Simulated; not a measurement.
# Sensitivity of the gradients in SrLiSbS3 to the input

This input was run with an electronic-structure code:

```yaml
crystal:
  lattice:
    - [5.93, 0.0, 0.0]
    - [0.0, 12.326, 0.0]
    - [-0.0431033297, 0.0, 7.9408830178]
  atoms:
    - { symbol: Li, position: [0.2535, 0.7363, 0.3642] }
    - { symbol: Li, position: [0.7465, 0.2363, 0.1358] }
    - { symbol: Li, position: [0.7465, 0.2637, 0.6358] }
    - { symbol: Li, position: [0.2535, 0.7637, 0.8642] }
    - { symbol: Sr, position: [0.75477, 0.57691, 0.15304] }
    - { symbol: Sr, position: [0.24523, 0.07691, 0.34696] }
    - { symbol: Sr, position: [0.24523, 0.42309, 0.84696] }
    - { symbol: Sr, position: [0.75477, 0.92309, 0.65304] }
    - { symbol: Sb, position: [0.73471, 0.90886, 0.15088] }
    - { symbol: Sb, position: [0.26529, 0.40886, 0.34912] }
    - { symbol: Sb, position: [0.26529, 0.09114, 0.84912] }
    - { symbol: Sb, position: [0.73471, 0.59114, 0.65088] }
    - { symbol: S, position: [0.331, 0.87992, 0.13616] }
    - { symbol: S, position: [0.669, 0.37992, 0.36384] }
    - { symbol: S, position: [0.669, 0.12008, 0.86384] }
    - { symbol: S, position: [0.331, 0.62008, 0.63616] }
    - { symbol: S, position: [0.8126, 0.77132, 0.36695] }
    - { symbol: S, position: [0.1874, 0.27132, 0.13305] }
    - { symbol: S, position: [0.1874, 0.22868, 0.63305] }
    - { symbol: S, position: [0.8126, 0.72868, 0.86695] }
    - { symbol: S, position: [0.7418, 0.06662, 0.34551] }
    - { symbol: S, position: [0.2582, 0.56662, 0.15449] }
    - { symbol: S, position: [0.2582, 0.93338, 0.65449] }
    - { symbol: S, position: [0.7418, 0.43338, 0.84551] }
kpoints:
  mp_grid: { grid: [5, 3, 4] }
scf:
  occupations: { method: fermi_dirac, width: 0.02 }
  lower_state_search: standard
hamiltonian:
  xc: pbe
  pseudopotentials: { kind: paw }
output:
  forces: true
  stress: true
  populations: true
  efg:
    quadrupole_moments_barn: { Li: -0.0401, Sr: 0.305, Sb: -0.543, S: -0.0694 }
    contact_densities: true
accuracy: medium
```

It converged. Of its output the block on the nuclei alone is shown, without the SCF iterations, energies, forces and stress (one atom of each set):

```
--- PAW observables at the nuclei: V_zz in 10²¹ V/m², potentials from the cell's mean, atoms counted from 1 ---
  atom   1  Li V_zz =    -0.112610   η = 0.4620   by run symmetry: allowed   C_q = +0.1092 MHz
            electrostatic potential = -168.335036 V   contact ρ = 94.312950 e/Å³
  atom   5  Sr V_zz =    -3.080447   η = 0.4647   by run symmetry: allowed   C_q = -22.7179 MHz
            electrostatic potential = -5507.046916 V   contact ρ = 401066.457093 e/Å³
  atom   9  Sb V_zz =   -21.769016   η = 0.3241   by run symmetry: allowed   C_q = +285.8202 MHz
            electrostatic potential = -8404.530267 V   contact ρ = 1350140.763350 e/Å³
  atom  13  S  V_zz =   +13.433326   η = 0.0540   by run symmetry: allowed   C_q = -22.5423 MHz
            electrostatic potential = -1633.035063 V   contact ρ = 19768.036593 e/Å³
  atom  17  S  V_zz =   +13.186770   η = 0.0747   by run symmetry: allowed   C_q = -22.1285 MHz
            electrostatic potential = -1633.079288 V   contact ρ = 19767.729702 e/Å³
  atom  21  S  V_zz =   +11.944331   η = 0.0511   by run symmetry: allowed   C_q = -20.0436 MHz
            electrostatic potential = -1632.982717 V   contact ρ = 19766.960030 e/Å³
```

Question: Can these gradients be trusted, and how do they compare with a run on standard settings?

Answer: They agree with the standard run. Against the standard input the change is `scf.lower_state_search`: not typed → standard; `accuracy`: not typed → medium. A site carries the number of its first atom; V_zz in 10²¹ V/m².

| site | V_zz standard | η standard | V_zz here | η here |
| --- | --- | --- | --- | --- |
| Li | -0.11 | 0.46 | -0.11 | 0.46 |
| Sr | -3.08 | 0.46 | -3.08 | 0.46 |
| Sb | -21.8 | 0.32 | -21.8 | 0.32 |
| S13 | 13.43 | 0.05 | 13.43 | 0.05 |
| S17 | 13.19 | 0.07 | 13.19 | 0.07 |
| S21 | 11.94 | 0.05 | 11.94 | 0.05 |

All printed values agree. SCF iterations: 7 and 7.

On the reference run: The largest force is 0.5 eV/Å, so the atoms aren't at the calculated equilibrium and relaxing them would move these values. Without spin–orbit coupling (the program notes it for Sb and Sr) the gradients can shift by some per cent, and by up to a factor of two, as the program warns. With these PAW files V_zz is typically within 2 to 3 % of all-electron values, but misses above 10 % occur on Li, Sb.

Timing: of two timed runs behind this (inputs of 24 atoms), the shorter took 99 s of wall time and the longer 2.7 min, on 1 to 2 threads of Arm Neoverse V1. Launch command of the longer: `dft run input.yaml --threads 1 --pin off --max-ram 3072MiB --backend cpu --events-out ev --progress --plain --runs-dir out`. The hosts were shared, and the program was a development build.
